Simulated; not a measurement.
Input file for the program:

Input:
```yaml
crystal:
  lattice:
    - [4.5624953931, 0.0, 0.0]
    - [0.0, 3.0341892322, 0.0]
    - [-1.5227493482, 0.0, 6.7000878104]
  atoms:
    - { symbol: Nb, position: [0.6912350735, 0.0, 0.3232950704] }
    - { symbol: Nb, position: [0.3087649265, 0.0, 0.6767049296] }
    - { symbol: Nb, position: [0.0, 0.0, 0.0] }
    - { symbol: Ru, position: [0.5, 0.5, 0.0] }
    - { symbol: Ru, position: [0.2064308133, 0.5, 0.3478930447] }
    - { symbol: Ru, position: [0.7935691867, 0.5, 0.6521069553] }
kpoints:
  mp_grid: { grid: [9, 13, 6] }
  band_path:
    path:
      - [[0.0, 0.0, 0.0], [0.0, 0.5, 0.0], [0.0, 0.5, 0.5], [0.0, 0.0, 0.5], [0.0, 0.0, 0.0], [-0.5, 0.0, 0.5], [-0.5, 0.5, 0.5], [0.0, 0.5, 0.0], [-0.5, 0.5, 0.0], [-0.5, 0.0, 0.0], [0.0, 0.0, 0.0]]  # Γ-Z-D-B-Γ-A-E-Z-C_2-Y_2-Γ
    npoints: 11
basis: { xc_grid: 2 }
hamiltonian:
  xc: pbesol
  pseudopotentials: { paw: { folder: ./paw }, kind: paw }
scf:
  n_extra_bands: 12
  convergence: { dr2_threshold: 0.0000000001 }
  occupations: { method: gaussian, width: 0.1 }
checkpoint: { write: metal.run }
output:
  forces: true
  stress: true
  eigenvalues: true
  cutoff_correction: 700 eV
  dos:
    e_range: [-15.0, 12.0]
    de: 0.05
    nscf_kmesh: { grid: [14, 20, 10] }
    projected: { site_lists: { cell: [Nb, Ru] } }
```

Output (shortened):

```
Pseudopotential: Nb, paw, valence charge 13
Pseudopotential: Ru, paw, valence charge 16
Functional definition: PBEsol
Crystal: 6 atoms, lattice volume = 92.752 Å³
Basis set: ecut = 420 eV, 1799 PW (Γ), exchange–correlation on 64×48×96 points (8 copies of the dense FFT grid, shifted against one another)
Bands: 56, of which v1, the nominal top of the filled ones, is band 44 counted from 1 (43 counted from 0)
Symmetry: 4 space group operations
Space group: P2/m (ITA 10), of the structure as read, at distance tolerance 4.5e-5 Å
k-points: 196 of 702
SCF iter   1: F=—  HF=-30944.003364 eV  |F-HF|=—  |Δ(HF+E_count)|=         —  Δρ=1.77e-1  dr2=4.02e1  ethr=3.10e-3  ⟨swp⟩=5.1  Hψ=34949  notcnv=0
preconditioner: auto → Kerker (q_TF=auto, 2.699 Å⁻¹)
SCF iter   2: F=—  HF=-30938.726417 eV  |F-HF|=—  |Δ(HF+E_count)|=    5.28e0  Δρ=8.55e-2  dr2=9.40e0  ethr=3.10e-3  ⟨swp⟩=2.0  Hψ=21748  notcnv=0  defer=792
SCF iter   3: F=—  HF=-30937.256718 eV  |F-HF|=—  |Δ(HF+E_count)|=    1.47e0  Δρ=1.02e-2  dr2=5.50e-2  ethr=3.10e-3  ⟨swp⟩=2.6  Hψ=17326  notcnv=0  defer=792
SCF iter   4: F=—  HF=-30937.253506 eV  |F-HF|=—  |Δ(HF+E_count)|=   3.21e-3  Δρ=3.13e-3  dr2=1.31e-2  ethr=6.32e-5  ⟨swp⟩=2.1  Hψ=21482  notcnv=0  defer=743
SCF iter   5: F=—  HF=-30937.251469 eV  |F-HF|=—  |Δ(HF+E_count)|=   2.04e-3  Δρ=4.44e-4  dr2=2.11e-4  ethr=1.51e-5  ⟨swp⟩=2.0  Hψ=13485  notcnv=0  defer=743
SCF iter   6: F=—  HF=-30937.251424 eV  |F-HF|=—  |Δ(HF+E_count)|=   4.56e-5  Δρ=1.14e-4  dr2=2.44e-5  ethr=2.43e-7  ⟨swp⟩=2.0  Hψ=13904  notcnv=0  defer=743
SCF iter   7: F=—  HF=-30937.251417 eV  |F-HF|=—  |Δ(HF+E_count)|=   6.16e-6  Δρ=3.20e-5  dr2=1.37e-6  ethr=2.80e-8  ⟨swp⟩=2.1  Hψ=13784  notcnv=0  defer=743
SCF iter   8: F=—  HF=-30937.251416 eV  |F-HF|=—  |Δ(HF+E_count)|=   1.87e-6  Δρ=5.31e-6  dr2=6.12e-8  ethr=1.58e-9  ⟨swp⟩=2.0  Hψ=14205  notcnv=0  defer=743
SCF iter  10: F=-30937.251416 eV  HF=-30937.251416 eV  |F-HF|=4.73e-11  |Δ(HF+E_count)|=  2.18e-10  Δρ=1.67e-7  dr2=6.34e-11  ethr=1.00e-12  ⟨swp⟩=8.2  Hψ=47413  notcnv=0
SCF 1 converged in 10 iterations: F = -30937.251416 eV  dr2 = 6.34e-11
NSCF: frozen V_eff on 111 k-points
NSCF: frozen V_eff on 792 k-points
SCF converged after 10 iterations
Free energy (F): -30937.251416 eV
Harris-Foulkes:  -30937.251416 eV  (|F-HF|=4.73e-11)
Internal energy: -30937.219914 eV  (E = F + TS)
E sigma→0 (E₀):  -30937.235665 eV
Entropy (-TS):   -0.031502 eV (-5.250 meV/atom)
Estimated correction to a cutoff of 700 eV: -0.009425 eV
Fermi energy:    20.944259 eV
--- Per-component energies (eV) ---
  E_band       = -389.133794
  E_kinetic    = 2504.049547
  E_local      = -6014.563475  (includes V_loc(G=0)·N_el)
  E_nonlocal   = 1533.695726
  E_hartree    = 2026.616337
  E_xc         = -1003.716606
  E_vxc        = -1247.095024  (∫ρ·V_xc dr)
  E_paw        = -19400.180605  (= ΣΔE_a)
  E_vpaw       = -1218.455175  (= ΣTr[D̂ρ^β])
  E_aug_tail   = 0.001993  (compensation charges beyond the density's cutoff)
  E_ewald      = -10584.448849
  E_core_change = 1.326019  (= ΣΔE_core)
  E_smearing   = -0.031502  (= −TS)
  E_closure    = 0.000000  (closes the sum)
  Σ components = -30937.251416   (vs F -30937.251416, Δ=0.00e0)
  [band-id]    e_kinetic+e_local+e_nonlocal+2·e_hartree+e_vxc+e_vpaw+e_augmentation_tail = -389.133734   (vs E_band -389.133794, Δ=5.97e-5)
--- Forces (eV/Å), atoms counted from 1 ---
  atom   1  Nb    -0.00020014     0.00000000    -0.00084187
  atom   2  Nb     0.00020014     0.00000000     0.00084187
  atom   3  Nb     0.00000000     0.00000000     0.00000000
  atom   4  Ru     0.00000000     0.00000000     0.00000000
  atom   5  Ru    -0.00054689     0.00000000     0.00041980
  atom   6  Ru     0.00054689     0.00000000    -0.00041980
  max |Σ_I F_I| component: 1.08e-19 eV/Å
--- Stress (GPa, compression-positive) ---
        0.005015       0.000000       0.000769
        0.000000      -0.004436       0.000000
        0.000769       0.000000       0.001179
  P = ⅓ Tr σ = 0.0006 GPa (0.006 kbar)
--- Band table (eV; the first three rows and the last of 196) ---
  k-point 0: bands = ["-51.7223", "-51.6896", "-51.6786", "-34.1481", "-34.1254", "-33.9522", "-21.8361", "-21.7882", "-21.7693", "-21.7580", "-21.7119", "-21.6927", "-21.6492", "-21.6475", "-21.6307", "-10.4386", "-10.3464", "-10.2668", "-10.1767", …
  k-point 1: bands = ["-51.7223", "-51.6900", "-51.6784", "-34.1472", "-34.1267", "-33.9518", "-21.8432", "-21.7907", "-21.7732", "-21.7415", "-21.7117", "-21.6918", "-21.6533", "-21.6478", "-21.6305", "-10.4574", "-10.3227", "-10.2575", "-10.1768", …
  k-point 2: bands = ["-51.7221", "-51.6906", "-51.6780", "-34.1450", "-34.1297", "-33.9510", "-21.8551", "-21.7942", "-21.7737", "-21.7162", "-21.7114", "-21.6898", "-21.6647", "-21.6485", "-21.6302", "-10.4819", "-10.2892", "-10.2392", "-10.1729", …
  k-point 195: bands = ["-51.7088", "-51.6733", "-51.6701", "-34.0838", "-34.0804", "-33.9012", "-21.8889", "-21.8441", "-21.8156", "-21.8112", "-21.7821", "-21.7569", "-21.6920", "-21.6658", "-21.6445", "-10.5235", "-10.5005", "-10.4480", "-10.3159", …
```

Cost: about 6 core-minutes (a rough figure) on shared cores.

The start of the workflow was typed in or built on a structure type; neither database checked (COD, Materials Project) lists it. COD files the formula under space group No. 123, 221, so this cell is another polymorph or a model. Whether it is the stable phase at ambient conditions was not checked. The cell was relaxed with PBEsol under the symmetry of its start; its stability against distortions is not shown here. No spin polarisation was allowed. Spin–orbit coupling is left out wherever it is not named.

Potentials: the earlier of the program's two PAW sets. The files were generated under PBE; for other functionals the program regenerates the frozen cores, and for LDA and PBEsol the local potential too.

The program is a plane-wave DFT code.
